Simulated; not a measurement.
A relaxation computed with an electronic-structure code, from input to last step.

```yaml
crystal:
  lattice:
    - [-1.8373872, 1.8373872, 3.600628]
    - [1.8373872, -1.8373872, 3.600628]
    - [1.8373872, 1.8373872, -3.600628]
  atoms:
    - { symbol: Cu, position: [0.75, 0.25, 0.5] }
    - { symbol: Cu, position: [0.25, 0.75, 0.5] }
    - { symbol: Cu, position: [0.5, 0.5, 0.0] }
    - { symbol: Rh, position: [0.0, 0.0, 0.0] }
basis:
  ecutwfc: 420
kpoints:
  mp_grid: { grid: [6, 6, 6] }
hamiltonian:
  xc: pbe
scf:
  occupations: { method: gaussian, width: 0.1 }
  lower_state_search: "off"
output:
  forces: true
  stress: true
  eigenvalues: true
relax:
  adjacent_minimum: "off"
  f_tol: 0.04
  max_steps: 70
  cell: { stress_tol: 0.4 }
```

```bash
dft run input.yaml --threads 1 --pin off --max-ram 2560MiB --backend cpu --events-out ev --progress --plain --runs-dir out
```

All numbers below come from an electronic-structure code, DFT PBE, scalar-relativistic, plane waves, PAW.

Of 4 frames 4 are shown, positions in Å and forces in eV/Å; the SCF threshold varies from step to step. Steps run on the plane waves of an earlier cell, with a Pulay correction in the pressure. The basis is chosen afresh for the last frame, the zero of the energies, and at times for earlier ones too; energy and pressure step there, also at an unchanged geometry.

```xyz
4
Lattice="-1.8374 1.8374 3.6006 1.8374 -1.8374 3.6006 1.8374 1.8374 -3.6006" Properties=species:S:1:pos:R:3:forces:R:3 pbc="T T T" step=1 free_energy_over_end_meV_per_atom=9.25 pressure_GPa=6.66
Cu    0.0000    1.8374    1.8003    0.0000    0.0000    0.0000
Cu    1.8374    0.0000    1.8003    0.0000    0.0000    0.0000
Cu    0.0000    0.0000    3.6006    0.0000    0.0000    0.0000
Rh    0.0000    0.0000    0.0000    0.0000    0.0000    0.0000
4
Lattice="-1.8550 1.8550 3.6276 1.8550 -1.8550 3.6276 1.8550 1.8550 -3.6276" Properties=species:S:1:pos:R:3:forces:R:3 pbc="T T T" step=2 free_energy_over_end_meV_per_atom=0.97 pressure_GPa=1.79
Cu    0.0000    1.8550    1.8138    0.0000    0.0000    0.0000
Cu    1.8550    0.0000    1.8138    0.0000    0.0000    0.0000
Cu    0.0000    0.0000    3.6276    0.0000    0.0000    0.0000
Rh    0.0000    0.0000    0.0000    0.0000    0.0000    0.0000
4
Lattice="-1.8627 1.8627 3.6340 1.8627 -1.8627 3.6340 1.8627 1.8627 -3.6340" Properties=species:S:1:pos:R:3:forces:R:3 pbc="T T T" step=3 free_energy_over_end_meV_per_atom=0.28 pressure_GPa=0.12
Cu    0.0000    1.8627    1.8170    0.0000    0.0000    0.0000
Cu    1.8627    0.0000    1.8170    0.0000    0.0000    0.0000
Cu    0.0000    0.0000    3.6340    0.0000    0.0000    0.0000
Rh    0.0000    0.0000    0.0000    0.0000    0.0000    0.0000
4
Lattice="-1.8627 1.8627 3.6340 1.8627 -1.8627 3.6340 1.8627 1.8627 -3.6340" Properties=species:S:1:pos:R:3:forces:R:3 pbc="T T T" step=4 free_energy_over_end_meV_per_atom=0.00 pressure_GPa=0.09
Cu    0.0000    1.8627    1.8170    0.0000    0.0000    0.0000
Cu    1.8627    0.0000    1.8170    0.0000    0.0000    0.0000
Cu    0.0000    0.0000    3.6340    0.0000    0.0000    0.0000
Rh    0.0000    0.0000    0.0000    0.0000    0.0000    0.0000
```

The run took 29 s on 1 thread of Intel(R) Xeon(R) Platinum 8259CL CPU @ 2.50GHz (Skylake/Cascade Lake), with other jobs on the host, peak memory 0.45 GiB.

The k mesh is coarse.